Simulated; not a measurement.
**Li2ErGeSe4: single run**

Launch command:

```bash
dft run input.yaml --threads 1 --pin off --max-ram 2560MiB --backend cpu --events-out ev --progress --plain --runs-dir out
```

The input file (plane waves):

```yaml
crystal:
  lattice:
    - [-3.37704766, 3.37704766, 3.97111521]
    - [3.37704766, -3.37704766, 3.97111521]
    - [3.37704766, 3.37704766, -3.97111521]
  atoms:
    - { symbol: Er, position: [0.0, 0.0, 0.0], spin: 2.1 }
    - { symbol: Ge, position: [0.5, 0.5, 0.0] }
    - { symbol: Se, position: [0.46722, 0.46722, 0.60724] }
    - { symbol: Se, position: [0.53278, 0.14002, 0.0] }
    - { symbol: Se, position: [0.85998, 0.85998, 0.39276] }
    - { symbol: Se, position: [0.14002, 0.53278, 0.0] }
    - { symbol: Li, position: [0.75, 0.25, 0.5] }
    - { symbol: Li, position: [0.25, 0.75, 0.5] }
kpoints:
  mp_grid: { grid: [4, 4, 4], shift: [0, 0, 0] }
magnetization:
  spin_polarized: true
scf:
  occupations: { method: fermi_dirac }
  conv_thr: 0.3
  max_iter: 80
hamiltonian:
  pseudopotentials: { kind: paw }
  xc: pbe
  hubbard:
    projectors: all-electron-ortho-atomic
    sites: [{ species: Er, l: f, u_eff: 3.1 }]
basis:
  ecutwfc: 420
output:
  forces: true
  stress: true
  eigenvalues: true
```

Origin of the cell: a known structure type with other elements, at an estimated volume, so it need not be a known compound.

Output:

```
Error: YAML parse error: error: line 21 column 3: unknown field `conv_thr`, expected one of max_iter, algorithm, n_extra_bands, self_checks, convergence, lower_state_search, omitted_lower_state_checks, lower_solution_reach, mixing, occupations, eigensolver, initial_density, exx
  --> <input>:21:3
   |
19 | scf:
20 |   occupations: { method: fermi_dirac }
21 |   conv_thr: 0.3
   |   ^ unknown field `conv_thr`, expected one of max_iter, algorithm, n_extra_bands, self_checks, convergence, lower_state_search, omitted_lower_state_checks, lower_solution_reach, mixing, occupations, eigensolver, initial_density, exx
22 |   max_iter: 80
23 | hamiltonian:
   |
```

Question: What is wrong with this input?

Answer: It holds a keyword of another program: `scf.conv_thr` typed as 0.3. The program refused the input.

Timing: the run behind this (8 atoms in its input) lasted 0.02 s of wall time on one thread of Arm Neoverse V2. The host was shared, and the program was a development build.
